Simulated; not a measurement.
Relaxed-ion elastic tensor of TiPbO3 in space group P4mm (No. 99; Ti on 1b, Pb on 1a, O on 2c, O on 1b) in GPa (Voigt order), LDA in a plane-wave PAW code; density 8.35 g/cm³, 12.05 Å³ per atom.

|  | 1 | 2 | 3 | 4 | 5 | 6 |
|---|---|---|---|---|---|---|
| 1 | 287 | 117 | 90.5 | 0.0 | 0.0 | 0.0 |
| 2 | 117 | 287 | 90.5 | 0.0 | 0.0 | 0.0 |
| 3 | 90.5 | 90.5 | 92.3 | 0.0 | 0.0 | 0.0 |
| 4 | 0.0 | 0.0 | 0.0 | 62.5 | 0.0 | 0.0 |
| 5 | 0.0 | 0.0 | 0.0 | 0.0 | 62.5 | 0.0 |
| 6 | 0.0 | 0.0 | 0.0 | 0.0 | 0.0 | 105 |

Question: Is the crystal mechanically stable?

Answer: Yes: the smallest eigenvalue of C is 46.5 GPa.

Question: Work out the Voigt, Reuss and Hill averages.

Answer: K_V = 140, K_R = 92.3, K_H = 116; G_V = 70.5, G_R = 53.4, G_H = 62.0 GPa.

Question: Give Young's modulus, Poisson's ratio, Pugh's ratio and the universal anisotropy index.

Answer: E = 9KG/(3K + G) = 158 GPa; ν = 0.27; K/G = 1.88 (ductile by the Pugh limit of 1.75); A_U = 5G_V/G_R + K_V/K_R − 6 = 2.12.

Question: Estimate the sound speeds and the Debye temperature.

Answer: v_l = √((K + 4G/3)/ρ) = 4880 m/s, v_t = √(G/ρ) = 2720 m/s, mean 3030 m/s; Θ = (h/k)(3n/4πV)^(1/3) v_m = 394 K.

Question: Solve the Christoffel equation for the three sound speeds along x, y, z.

Answer: Eigenvalues of C_ijkl n_j n_l equal ρv² (piezoelectric stiffening left out). In km/s, slowest first: x 2.73, 3.55, 5.86; y 2.73, 3.55, 5.86; z 2.73, 2.73, 3.32.

Question: How much does each axis shrink under pressure?

Answer: Linear compressibilities β_i = Σ_j S_ij (j = 1 to 3): x 0.088, y 0.088, z 11 per TPa.

Symmetry was held in the LDA relaxation. The run is not spin-polarised. Spin–orbit coupling is left out wherever it is not named.

Potentials: the earlier of the program's two PAW sets. The files were generated under PBE; for other functionals the program regenerates the frozen cores, and for LDA and PBEsol the local potential too.
